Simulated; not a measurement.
Task: Name crystals whose computed values (the unnamed program at the r²SCAN level (PAW)) fall in these windows: gap (eV) 3.6 to 4.4; HSE06 gap (eV) 3.9 to 5.0.

Result: 

| crystal | gap (eV) | HSE06 gap (eV) |
|---|---|---|
| MgS, P4_2/mnm (Mg on 4g, S on 4f) | 4.07 | 4.49 |
| AlN, zinc blende | 3.93 | 4.55 |
| Al3GaN4, P3m1 (Pearson symbol hP8) | 3.90 | 4.70 |
| CaO, P6_3/mmc (Ca on 2d, O on 2c) | 3.63 | 4.58 |
| CaO, zinc blende | 3.76 | 4.73 |
Others may fit too.

Built on a structure type that need not be the filed one of that space group: CaO, P6_3/mmc (Ca on 2d, O on 2c). Typed or built starts, not in the databases checked: MgS, P4_2/mnm (Mg on 4g, S on 4f); Al3GaN4, P3m1 (Pearson symbol hP8); CaO, zinc blende. Not the usual ambient phase: MgS, P4_2/mnm (usually rocksalt); AlN, zinc blende (usually wurtzite); CaO, P6_3/mmc (Ca on 2d, O on 2c); CaO, zinc blende. All cells were relaxed under the symmetry of their starts (and spin orders); stability against distortions was not tested throughout. Scalar-relativistic: spin–orbit coupling is off unless named, which matters more the heavier the elements.

Potentials: the earlier of the program's two PAW sets. The files were generated under PBE; for other functionals the program regenerates the frozen cores, and for LDA and PBEsol the local potential too.
